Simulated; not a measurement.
AlC₆:
Space group P6/mmm (No. 191); a = b = 4.2468 Å, c = 5.2742 Å, α = β = 90.00°, γ = 120.00°

```tsv
atom	site	symmetry	x	y	z
C	6j	m2m	0.0000	0.3336	0.0000
Al	1b	6/mmm	0.0000	0.0000	0.5000
```

Relaxed at zero pressure with LDA (plane waves, PAW).

Question: The volume is lowered by 9 % and shape and atoms relax at that volume. What pressure results, and how do the axes share the change?

Answer: 5.3 GPa; a -0.4 %, b -0.4 %, c -8.3 %; the energy rises by 15 meV/atom.

Question: Give the new structure.

Answer: 
Space group P6/mmm (No. 191); a = 4.2314 Å, b = 4.2314 Å, c = 4.8346 Å, α = 90.00°, β = 90.00°, γ = 120.00°

```json
[
 {"atom": "C", "site": "6j", "symmetry": "m2m", "x": "0.0000", "y": "0.3341", "z": "0.0000"},
 {"atom": "Al", "site": "1b", "symmetry": "6/mmm", "x": "0.0000", "y": "0.0000", "z": "0.5000"}
]
```

The phase is kept; no other phase was compared at this pressure.

The start of the workflow was typed in or built on a structure type; neither database checked (COD, Materials Project) lists it. Its standing as an ambient phase is unchecked. The LDA relaxation kept the symmetry of its start; whether a distortion lowers the energy is not shown. The volume moved by 19 % from the start of the relaxation. Its formation energy is positive at this level, so the cell may be metastable or incomplete. A crystal of weakly bound units computed without a dispersion correction: the cell and the soft elastic constants depend strongly on that.

Potentials: the earlier of the program's two PAW sets. The files were generated under PBE; for other functionals the program regenerates the frozen cores, and for LDA and PBEsol the local potential too.
